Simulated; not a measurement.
Input:

MoN:
Space group P6₃mc (No. 186); a = b = 5.6869 Å, c = 5.6139 Å, α = β = 90.00°, γ = 120.00°

```csv
atom,site,symmetry,x,y,z
Mo,6c,.m.,0.5104,0.0208,0.4925
Mo,2a,3m.,0.0000,0.0000,0.4857
N,6c,.m.,0.1666,0.3332,0.2471
N,2b,3m.,0.6667,0.3333,0.2224
```

This is the PBEsol-relaxed structure.

### Question
All from PBEsol (plane waves, PAW), unless another level is named. Give the electronic character.

### Answer
metallic (no gap).

### Question
Predict the formation energy from the elements (no fitted shifts).

### Answer
-0.60 eV/atom.

### Question
What about the density of states at the Fermi level?

### Answer
0.35 states/eV per atom (mean over ±0.08 eV).

Space group P6_3mc. The workflow started from a Materials Project entry (that database holds measured and hypothetical structures alike); the Crystallography Open Database files this formula in space group No. 186, but the cells were not matched. Its standing as an ambient phase is unchecked. Symmetry was held in the PBEsol relaxation; whether a distortion lowers the energy is not shown. No spin polarisation was allowed. The references are the lowest solids computed at this level, not always the standard phases (solids in place of the gases). Spin–orbit coupling is left out wherever it is not named.

Potentials: the earlier of the program's two PAW sets. The files were generated under PBE; for other functionals the program regenerates the frozen cores, and for LDA and PBEsol the local potential too.
